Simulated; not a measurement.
AlSiGeN (R3m), relaxed with PBE (plane waves, PAW): a = b = 3.5783 Å, c = 18.4453 Å, α = β = 90.00°, γ = 120.00°.

| Item | Value |
|---|---|
| ΔH_f (eV/atom) | 0.35 |

Q: The same phase is relaxed and computed with r²SCAN in the same code. What are the cell and these values now?

A: a = b = 3.553 Å, c = 18.211 Å, α = β = 90.00°, γ = 120.00°.

ΔH_f (eV/atom): 0.37

Typed or built starts, not in the databases checked: AlSiGeN, R3m (Al on 3a, N on 3a, Ge on 3a, Si on 3a). All cells were relaxed under the symmetry of their starts (and spin orders); stability against distortions was not tested throughout. Spin–orbit coupling is left out wherever it is not named.

Potentials: the earlier of the program's two PAW sets. The files were generated under PBE; for other functionals the program regenerates the frozen cores, and for LDA and PBEsol the local potential too.

The program is a plane-wave DFT code.

Formation energies count from the lowest solids of the elements computed at the same level, not from gases.
